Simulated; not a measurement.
According to plane-wave PAW r²SCAN, BPO4 in the tetragonal phase (I-4; B on 2d, P on 2a, O on 8g) relaxes to a = 4.351 Å, c = 6.660 Å. B has 4 nearest neighbours from 1.46 Å (tetrahedral); P has 4 nearest neighbours from 1.53 Å (tetrahedral); O has 2 nearest neighbours from 1.46 Å (bent). Its formation energy from the elements is -2.45 eV/atom, with no fitted shifts.

The Kohn–Sham gap is 8.25 eV (indirect). The valence maximum lies at M and the conduction minimum at Γ.

The first step of the workflow began from a Materials Project structure, measured or hypothetical; the Crystallography Open Database files this formula in space group No. 82, but the cells were not matched. Whether it is the stable phase at ambient conditions was not checked. Symmetry was held in the r²SCAN relaxation; whether a distortion lowers the energy is not shown. The references are the lowest solids computed at this level, not always the standard phases (solids in place of the gases).

Potentials: the earlier of the program's two PAW sets. The files were generated under PBE; for other functionals the program regenerates the frozen cores, and for LDA and PBEsol the local potential too.
